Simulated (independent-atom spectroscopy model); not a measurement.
Calculated: angle-resolved photoelectron peak ratio of a uniform film on a substrate, with effective attenuation lengths from TPP-2M inelastic mean free paths (nominal band gaps) corrected for elastic scattering by the single-scattering albedo, Dirac-Hartree-Slater cross sections, magic-angle geometry in the dipole approximation. Angles are from the surface normal. Film CoSi₂ (4.77 g/cm³) on Al₂O₃ (3.95 g/cm³), photon energy 9251.7 eV, peaks Co 1s (film) and Al 1s (substrate).

Attenuation lengths: 2.40 nm for the film peak in the film, 9.82 nm for the substrate peak in the film and 12.7 nm in the substrate.

Question: The model is R = R∞·[1 − exp(−d/(L_f cos θ))]/exp(−d/(L_s cos θ)), with L_f and L_s the lengths of the film and substrate peaks in the film, and R∞ = 1.456 the ratio of the two bulk signals. How thick is the film?

```csv
emission angle (°),film/substrate ratio
0,0.422
10,0.428
20,0.447
30,0.482
40,0.539
45,0.580
50,0.631
55,0.699
```

Answer: d = 0.75 nm. At normal emission 1 − exp(−d/L_f) = 0.269 and exp(−d/L_s) = 0.926, which gives R ≈ 0.422.
